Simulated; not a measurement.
# Trial inputs on InPt

All trials start from this input:

```yaml
crystal:
  lattice:
    - [1.5824430615, 0.9136239275, 4.3286344515]
    - [-1.5824430615, 0.9136239275, 4.3286344515]
    - [0.0, -1.8272478551, 4.3286344515]
  atoms:
    - { symbol: In, position: [0.5, 0.5, 0.5] }
    - { symbol: Pt, position: [0.0, 0.0, 0.0] }
basis:
  ecutwfc: 420
kpoints:
  mp_grid: { grid: [6, 6, 6] }
hamiltonian:
  xc: pbe
scf:
  occupations: { method: gaussian, width: 0.1 }
output:
  forces: true
  stress: true
  eigenvalues: true
```

Command:

```bash
dft run input.yaml --threads 1 --pin off --max-ram 1331MiB --backend cpu --events-out ev --progress --plain --runs-dir out
```

The run converges in 6 SCF iterations on 32 irreducible k-points: pressure -0.07 GPa, no gap.

Settings here are deliberately varied, not converged. Each trial's input is given as a difference from the reference's; energies are extrapolated to zero smearing where there is one, and pressure is positive in compression.

Trial 1:

```diff
 scf:
+  n_extra_bands: 0
+  max_iter: 74
```

The program refuses the input:

```text
Error: inconsistent input (scf.n_extra_bands, scf.occupations.method): n_bands = 16 leaves no empty band above the 16 bands per channel that the deck's 31 electrons occupy, and the occupations search for the Fermi level (a smearing at a finite width, or tetrahedra): a level found among occupied bands alone can fill a metal as an insulator …
```

Trial 2:

```diff
 hamiltonian:
+  hubbard: { sites: [{ species: In, l: d, u_eff: 4.8 }] }
```

The run converges in 8 SCF iterations on 32 irreducible k-points: pressure 0.36 GPa, no gap. It warns that the count of filled bands differs between k-points. Under a U the state reached may not be the lowest.

Trial 3:

```diff
 kpoints:
-  mp_grid: { grid: [6, 6, 6] }
+  mp_grid: { kspacing: 0.68 }
 hamiltonian:
+  pseudopotentials: { kind: uspp }
 scf:
+  max_iter: 300
```

The program refuses the input:

```text
Error: YAML parse error: error: line 15 column 29: unknown variant `uspp`, expected one of nc, nc_fr, paw, paw_fr, all_electron
```

Next try, with these keys changed back:

```diff
 hamiltonian:
-  pseudopotentials: { kind: uspp }
```

The run converges in 6 SCF iterations on 13 irreducible k-points: energy 39.4 meV per atom below the reference, pressure -0.67 GPa, no gap.

Trial 4:

```diff
 kpoints:
-  mp_grid: { grid: [6, 6, 6] }
+  mp_grid: { grid: [3, 3, 3] }
 scf:
+  convergence: { dr2_threshold: "1e-5 eV" }
```

The run converges in 6 SCF iterations on 6 irreducible k-points: energy 74.2 meV per atom above the reference, pressure -1.02 GPa, no gap. It warns that the SCF threshold is loose for the forces; that the SCF threshold is loose for the stress.

Trial 5:

```diff
 kpoints:
-  mp_grid: { grid: [6, 6, 6] }
+  mp_grid: { grid: [7, 1, 5] }
 scf:
+  max_iter: 100
```

The run converges in 6 SCF iterations on 18 irreducible k-points: energy 406 meV per atom above the reference, pressure 2.32 GPa, no gap. It warns that the mesh lowers the symmetry.

Trial 6 (strained):

```diff
 crystal:
   lattice:
-    - [1.5824430615, 0.9136239275, 4.3286344515]
-    - [-1.5824430615, 0.9136239275, 4.3286344515]
-    - [0.0, -1.8272478551, 4.3286344515]
+    - [1.5180917737, 1.1218748582, 4.3244233998]
+    - [-1.2587561653, 0.7881325013, 4.300058018]
+    - [-0.1593615552, -2.0279807098, 4.3371407731]
 hamiltonian:
+  dispersion: d4
```

The run converges in 6 SCF iterations on 112 irreducible k-points: pressure 6.91 GPa, no gap.